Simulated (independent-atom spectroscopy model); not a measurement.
Simulated ion backscattering from a thin film (Rutherford cross sections with L'Ecuyer screening, mean atomic weights, no energy loss or resonances); ideal resolution, and atoms about as light as the ion give no peak. Conditions: 2.3 MeV ⁴He ions, scattering angle 160°.

Task: Which composition gives this spectrum?

```
energy (keV)  relative intensity
         853                 7.2
        1559                12.4
        1801                39.6
        2054                98.5
        2129               100.0
```

In this model the signal per atom, relative to the largest, is 0.00899 for the peak at 853, 0.0622 for the peak at 1559, 0.132 for the peak at 1801, 0.492 for the peak at 2054, 1.00 for the peak at 2129.

A. Ba₂Ca₂Cu₃HgO₈
B. Ba₂Ca₃Cu₄HgO₁₀
C. Ba₂CaCu₂HgO₆
D. Ba₂Ca₃Cu₃HgO₁₀

Result: A. Assignments: 853 O, 1559 Ca, 1801 Cu, 2054 Ba, 2129 Hg. Intensity over signal per atom gives O 7.2/0.00899 ≈ 800, Ca 12.4/0.0622 ≈ 200, Cu 39.6/0.132 ≈ 300, Ba 98.5/0.492 ≈ 200, Hg 100.0/1.00 ≈ 100, in the ratio 8 : 2 : 3 : 2 : 1.
